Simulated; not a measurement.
Data:

Os:
```cif
data_Os8
_chemical_formula_sum 'Os8'
_space_group_name_H-M_alt 'Fd-3m :1'
_space_group_IT_number 227
_space_group_name_Hall 'F 4d 2 3 -1d'
_cell_length_a 5.50108
_cell_length_b 5.50108
_cell_length_c 5.50108
_cell_angle_alpha 90.000
_cell_angle_beta 90.000
_cell_angle_gamma 90.000
loop_
_atom_site_label
_atom_site_type_symbol
_atom_site_symmetry_multiplicity
_atom_site_Wyckoff_symbol
_atom_site_fract_x
_atom_site_fract_y
_atom_site_fract_z
_atom_site_occupancy
Os1 Os 8 b 0.50000 0.50000 0.50000 1
```
(The calculation used a cell of 2 atoms; values per cell refer to that cell.)

This is the PBEsol-relaxed structure.

Task: All from the unnamed program at the PBEsol level (PAW), unless another level is named. Predict the density of states at the Fermi level.

Result: 0.76 states/eV per atom (mean over ±0.08 eV).

Task: Predict the gap with spin–orbit coupling.

Result: none (metallic).

The start of the workflow was typed in or built on a structure type; neither database checked (COD, Materials Project) lists it. It is not the phase usual at ambient conditions (space group No. 194). Symmetry was held in the PBEsol relaxation; of distortions, only those at the zone centre were tested. The run is not spin-polarised. Scalar-relativistic: spin–orbit coupling is off unless named, which matters more the heavier the elements.

Potentials: the earlier of the program's two PAW sets. The files were generated under PBE; for other functionals the program regenerates the frozen cores, and for LDA and PBEsol the local potential too.
